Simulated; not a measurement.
Here is the system:

LiBr (rock salt, Fm-3m), a = b = c = 5.5109 Å, α = β = γ = 90.00°; the cell used has 2 atoms.

This is the PBE-relaxed structure.

**Question.** All from PBE (plane waves, PAW), unless another level is named. Predict the band gap.

**Answer.** 4.91 eV (smallest direct gap 4.92 eV).

**Question.** Next, the formation energy from the elements (no fitted shifts)?

**Answer.** -1.54 eV/atom.

**Question.** What about the weight of the conduction-edge state by species (Voronoi cells)?

**Answer.** Li 59 %, Br 41 %.

**Question.** Predict the weight of the valence-edge state by species (Voronoi cells).

**Answer.** Br 92 %, Li 8 %.

**Question.** What about the conduction-band minimum?

**Answer.** at Γ.

**Question.** Next, the valence-band maximum?

**Answer.** on the K–Γ line, 78 % of the way from K.

Symmetry was held in the PBE relaxation. The references are the lowest solids computed at this level, not always the standard phases. Spin–orbit coupling is left out wherever it is not named.

Potentials: the later of the program's two PAW sets.
